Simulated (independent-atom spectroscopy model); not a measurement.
**Nb₆Sn₅: microprobe k-ratios**

Material: Nb₆Sn₅, density 8.569 g/cm³ (from a DFT-relaxed cell). k-ratios are calculated against notional pure-element standards by Monte Carlo with 8000 tracks; absorption is included, secondary fluorescence is not, and H to Be give no line.

Input settings:

```yaml
task: "epma"
elements: ["Nb", "Sn"]
counts: [6, 5]
density: 8.569   # g/cm^3
beam_energy: 10.0   # keV
take_off_angle: 40   # deg
```

Beam 10 keV at normal incidence, take-off angle 40°.

```csv
line,mass share (%),k-ratio,k / mass fraction,escaping fraction,mean depth (nm)
Nb Lα,48.4,0.480,0.99,0.87,98
Sn Lα,51.6,0.473,0.92,0.91,86
```

Run: 0.38 s of CPU time on 1 thread of Intel(R) Xeon(R) Processor @ 2.60GHz (shared host), peak memory 0.87 GiB. The time includes the standards where they had not yet been cached.
